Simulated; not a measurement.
PbF$_{2}$ (fluorite, Fm-3m) under volume change, LDA (plane waves, PAW), scaled uniformly.

| V (Å³/atom) | E − E(relaxed) (meV/atom) | P (GPa) | gap on the k-mesh (eV) |
|---|---|---|---|
| 14.883 | 43.7 | 10.40 | 4.19 |
| 15.374 | 18.3 | 6.32 | 4.21 |
| 15.865 | 4.3 | 2.88 | 4.23 |
| 16.355 | 0.0 | 0.00 | 4.25 |
| 16.846 | 3.8 | -2.43 | 4.26 |
| 17.337 | 14.6 | -4.46 | 4.26 |
| 17.827 | 30.8 | -6.17 | 4.26 |

Question: What does a third-order Birch–Murnaghan fit give for V₀, B₀ and B′?

Answer: V₀ = 16.35 Å³/atom, B₀ = 88.0 GPa, B′ = 4.8.

Question: How does the gap respond to pressure near equilibrium?

Answer: dE_g/d ln V ≈ 0.4 eV, so dE_g/dP = −(dE_g/d ln V)/B₀ ≈ -4.5 meV/GPa (for the gap sampled on this mesh).

The LDA relaxation kept the symmetry of its start; phonons on a q-mesh show no instability. Scalar-relativistic: spin–orbit coupling is off unless named, which matters more the heavier the elements.

Potentials: the later of the program's two PAW sets.
